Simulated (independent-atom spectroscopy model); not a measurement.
**X-ray reflectivity of BN / Si**

Model calculation of the specular X-ray reflectivity by Parratt recursion with Névot-Croce roughness and Henke factors; no beam divergence or background; θ is the grazing angle of incidence, not 2θ. Photon energy 10000 eV; layers from the top.

| layer | density (g/cm³) | thickness (nm) | roughness of its top (nm) |
| --- | --- | --- | --- |
| BN | 2.04 | 17.9 | 0.69 |
| Si | 2.33 | substrate | 0.72 |

(θ (°), log₁₀ R): (0.090, 0.00), (0.130, 0.00), (0.170, -0.02), (0.210, -1.45), (0.250, -1.54), (0.290, -1.98), (0.330, -2.55), (0.370, -2.70), (0.410, -2.69), (0.450, -2.88), (0.490, -3.25), (0.530, -3.56), (0.570, -3.53), (0.610, -3.53), (0.650, -3.73), (0.690, -4.08), (0.730, -4.27), (0.770, -4.20), (0.810, -4.22), (0.850, -4.43), (0.890, -4.76), (0.930, -4.89), (0.970, -4.81), (1.010, -4.85), (1.050, -5.07), (1.090, -5.39), (1.130, -5.48), (1.170, -5.41), (1.210, -5.46), (1.250, -5.69), (1.290, -6.00), (1.330, -6.06), (1.370, -6.00), (1.410, -6.08), (1.450, -6.32), (1.490, -6.61), (1.530, -6.66), (1.570, -6.62), (1.610, -6.71), (1.650, -6.96), (1.690, -7.24), (1.730, -7.28), (1.770, -7.26), (1.810, -7.36), (1.850, -7.62), (1.890, -7.89), (1.930, -7.94), (1.970, -7.93), (2.010, -8.05), (2.050, -8.31), (2.090, -8.57), (2.130, -8.62), (2.170, -8.63), (2.210, -8.77)

The reflectivity stays below one half from 0.21° on. Away from its ends the grid shows 7 minima deeper than 0.02 in log₁₀ R, and log₁₀ R is -8.8 at 2.21°.
